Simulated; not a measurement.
With plane-wave PAW PBEsol, LiNbO3 in the trigonal phase (R-3c; Li on 6a, Nb on 6b, O on 18e) relaxes to a = 5.183 Å, c = 13.648 Å. Li has 3 nearest neighbours from 1.97 Å (trigonal planar); Nb has 6 nearest neighbours from 1.98 Å (octahedral). Its formation energy from the elements is -2.56 eV/atom, with no fitted shifts.

The Kohn–Sham gap is 2.55 eV (indirect). The screened hybrid HSE06 puts the gap at 3.96 eV. Gap from PBEsol with spin–orbit coupling: 2.55 eV. Electrons at the band edge weigh 0.32, 0.53, 6.9 mₑ (principal values). The hole mass is 1.3, 2.1, 2.1 mₑ (principal values).

The bulk modulus is 151 GPa. The relaxed-ion elastic constants in GPa are C11 = 281, C12 = 70.8, C13 = 99.6, C14 = -30.7, C33 = 268, C44 = 101. The elastic constants imply a Debye temperature near 681 K. Perturbation theory gives ε∞ = 6.14 (xx = yy), 6.85 (zz). Born charges are Li +1.13, Nb +8.62, O -3.25 e.

The workflow started from a Materials Project entry (that database holds measured and hypothetical structures alike); the Crystallography Open Database files this formula in space group No. 167, but the cells were not matched. It is not the phase usual at ambient conditions (space group No. 161). The PBEsol relaxation kept the symmetry of its start; whether a distortion lowers the energy is not shown. No spin polarisation was allowed. The references are the lowest solids computed at this level, not always the standard phases (solids in place of the gases). Scalar-relativistic: spin–orbit coupling is off unless named, which matters more the heavier the elements.

Potentials: the earlier of the program's two PAW sets. The files were generated under PBE; for other functionals the program regenerates the frozen cores, and for LDA and PBEsol the local potential too.
